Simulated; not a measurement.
Ta₂SiB₂:
```cif
data_B2SiTa2
_chemical_formula_sum 'Ta2 Si1 B2'
_space_group_name_H-M_alt 'P-6m2'
_space_group_IT_number 187
_space_group_name_Hall 'P -6 2'
_cell_length_a 3.13434
_cell_length_b 3.13434
_cell_length_c 6.91540
_cell_angle_alpha 90.000
_cell_angle_beta 90.000
_cell_angle_gamma 120.000
loop_
_atom_site_label
_atom_site_type_symbol
_atom_site_symmetry_multiplicity
_atom_site_Wyckoff_symbol
_atom_site_fract_x
_atom_site_fract_y
_atom_site_fract_z
_atom_site_occupancy
Ta1 Ta 2 h 0.33333 0.66667 0.27302 1
Si1 Si 1 a 0.00000 0.00000 0.00000 1
B1 B 1 b 0.00000 0.00000 0.50000 1
B2 B 1 f 0.66667 0.33333 0.50000 1
```

Relaxed with PBEsol.

Q: Decompose the optical modes at the zone centre into irreducible representations, and say which are infrared and Raman allowed.

A: Point group -6m2: Γ_opt = A1' + 3A2'' + 3E' + E''. Infrared: A2'', E'. Raman: A1', E', E''.

Q: Assign frequencies (DFPT, DFT-PBEsol with PAW potentials).

A: E'' 146, A1' 173, E' 269, A2'' 405, E' 473, A2'' 538, A2'' 562, E' 764 cm⁻¹.

The start of the workflow was typed in or built on a structure type; neither database checked (COD, Materials Project) lists it. Whether it is the stable phase at ambient conditions was not checked. The PBEsol relaxation kept the symmetry of its start; whether a distortion lowers the energy is not shown. The run is not spin-polarised. As this level gives no gap, phonon frequencies hold no LO–TO term and depend on the k-mesh and smearing (Fermi–Dirac, 0.1 eV here). Scalar-relativistic: spin–orbit coupling is off unless named, which matters more the heavier the elements.

Potentials: the earlier of the program's two PAW sets. The files were generated under PBE; for other functionals the program regenerates the frozen cores, and for LDA and PBEsol the local potential too.
